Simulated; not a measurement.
## Property card for AlPd

AlPd:
Space group P2₁3 (No. 198); a = b = c = 4.864 Å, α = β = γ = 90.00°

| atom | site | symmetry | x | y | z |
|---|---|---|---|---|---|
| Al | 4a | .3. | 0.8446 | 0.8446 | 0.8446 |
| Pd | 4a | .3. | 0.1479 | 0.1479 | 0.1479 |

Space group P2_13 (No. 198); conventional cell a = b = c = 4.864 Å, α = β = γ = 90.00°.

Method: r²SCAN in a plane-wave PAW code. The cell and atoms are relaxed at this level. Other levels are named where they apply.

Cell and energy:

```
Item                                                          Result
-----------------------------------------------------  -------------
Volume per atom                                             14.39 Å³
Density                                                   7.70 g/cm³
Formation energy from the elements (no fitted shifts)  -0.93 eV/atom
```

Electronic structure:

```
Item                                                                         Value
------------------------------------  --------------------------------------------
Electronic character                                             metallic (no gap)
Density of states at the Fermi level  0.22 states/eV per atom (mean over ±0.08 eV)
Gap with spin–orbit coupling                                       none (metallic)
```

Mechanics:

```
Property                                                                       Value
--------------------------------------------  --------------------------------------
Bulk modulus (Birch–Murnaghan fit)                                           165 GPa
Pressure derivative B′                                                           4.8
Elastic constants (relaxed ions, GPa)               C11 = 272, C12 = 112, C44 = 70.1
Mechanical stability                          stable (all eigenvalues of C positive)
Hill bulk and shear moduli                                          165 and 73.8 GPa
Young's modulus                                                              193 GPa
Poisson's ratio                                                                 0.31
Debye temperature from the elastic constants                                   424 K
```

Phonons:

```
Quantity                                       Result
-----------------------------  ----------------------
Highest zone-centre frequency                340 cm⁻¹
Zone-centre stability          no imaginary mode at Γ
```

Charges:

```
Quantity                      Value
-------------  --------------------
Bader charges  Al +1.84, Pd -1.84 e
```

The first step of the workflow began from a Materials Project structure, measured or hypothetical; the Crystallography Open Database copy checked does not list it. The structure is of the ordered FeSi (B20) type, with Al and Pd on separate sites. Its standing as an ambient phase is unchecked. Symmetry was held in the r²SCAN relaxation. The run is not spin-polarised. As this level gives no gap, shear constants depend on the k-mesh and smearing (Fermi–Dirac, 0.1 eV here). As this level gives no gap, phonon frequencies hold no LO–TO term and depend on the k-mesh and smearing (Fermi–Dirac, 0.1 eV here). The references are the lowest solids computed at this level, not always the standard phases. Scalar-relativistic: spin–orbit coupling is off unless named, which matters more the heavier the elements.

Potentials: the later of the program's two PAW sets.
